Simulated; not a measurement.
Equation of state of Ba2As

A database entry relaxed whole under r2SCAN (I4/mmm):

```xyz
6
Lattice="-2.5165 2.5165 9.0016 2.5165 -2.5165 9.0016 2.5165 2.5165 -9.0016" Properties=species:S:1:pos:R:3 pbc="T T T"
Ba    0.0000    2.5165    0.0000
Ba    2.5165    0.0000    0.0000
Ba    0.0000    0.0000    5.6921
Ba    0.0000    0.0000   12.3110
As    0.0000    0.0000    2.3891
As    0.0000    0.0000   15.6140
```

The cell was scaled uniformly, its shape held, and the atoms relaxed at each volume with plane-wave PAW DFT (r2SCAN, 500 eV, 9×9×9 Γ-centred mesh, fermi-dirac occupations of width 0.100 eV; no spin, no spin-orbit coupling). One row is withheld.

```
volume (Å³/atom)  energy over the lowest (meV/atom)  pressure (GPa)
          35.724                               13.1            1.95
          36.484                                5.6            1.22
          37.244                                  ?               ?
          38.004                                0.0           -0.03
          38.764                                1.4           -0.57
          39.525                                5.1           -1.05
          40.285                               11.1           -1.50
```

**Question.** Fit the pressures of the other rows to the third-order Birch-Murnaghan form.

**Answer.** With f = [(V₀/V)^(2/3) − 1]/2 and P = 3B₀f(1 + 2f)^(5/2)[1 + 3(B₀′ − 4)f/2], least squares gives V₀ = 37.97 Å³ an atom, B₀ = 28.4 GPa and B₀′ = 4.0; the rows miss the fit by less than 0.01 GPa. The slope of the energies differs from these pressures by less than 0.05 GPa.

**Question.** What does the withheld row hold?

**Answer.** The fit gives 0.57 GPa at 37.244 Å³; the run gave 0.57 GPa and 1.3 meV an atom.

Caveats: the shape of the cell was held, so B₀ is an upper bound where the axes differ in stiffness; 0 K, fixed nuclei; the symmetry was kept, and this need not be the phase that is stable at 0 K; one mesh for all volumes; pressure is positive in compression.

Cost: 8 timed runs behind this (inputs of 6 atoms) took 1.8 to 2.5 min of wall time each (median 1.9 min), on 2 threads of Intel Xeon Platinum 8488C (Sapphire Rapids). Launch command: `dft run input.yaml --threads 2 --pin off --max-ram 5632MiB --backend cpu --events-out ev --progress --plain --runs-dir out`. The hosts were shared with other jobs. The program was a development build.
